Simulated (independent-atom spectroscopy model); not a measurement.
## X-ray reflectivity of BaTiO₃ / SrTiO₃

Calculated: specular X-ray reflectivity by Parratt recursion with Névot-Croce roughness and Henke factors; no beam divergence or background; θ is the grazing angle of incidence, not 2θ. Photon energy 8047.8 eV; layers from the top.

```
 layer  density (g/cm³)  thickness (nm)  roughness of its top (nm)
BaTiO₃             5.58            2.21                       0.27
SrTiO₃             5.12       substrate                       0.74
```

(θ (°), log₁₀ R): (0.100, -0.02), (0.150, -0.04), (0.200, -0.06), (0.250, -0.08), (0.300, -0.17), (0.350, -0.88), (0.400, -1.31), (0.450, -1.61), (0.500, -1.85), (0.550, -2.05), (0.600, -2.23), (0.650, -2.38), (0.700, -2.52), (0.750, -2.65), (0.800, -2.77), (0.850, -2.88), (0.900, -2.98), (0.950, -3.08), (1.000, -3.18), (1.050, -3.27), (1.100, -3.36), (1.150, -3.44), (1.200, -3.53), (1.250, -3.61), (1.300, -3.69), (1.350, -3.76), (1.400, -3.84), (1.450, -3.91), (1.500, -3.99), (1.550, -4.06), (1.600, -4.13), (1.650, -4.19), (1.700, -4.26), (1.750, -4.33), (1.800, -4.39), (1.850, -4.45), (1.900, -4.51), (1.950, -4.57), (2.000, -4.63), (2.050, -4.69), (2.100, -4.74), (2.150, -4.80), (2.200, -4.85), (2.250, -4.91), (2.300, -4.96), (2.350, -5.01), (2.400, -5.06), (2.450, -5.11), (2.500, -5.17), (2.550, -5.22)

The reflectivity stays below one half from 0.35° on. Away from its ends the grid shows no minima deeper than 0.02 in log₁₀ R, and log₁₀ R is -5.2 at 2.55°.
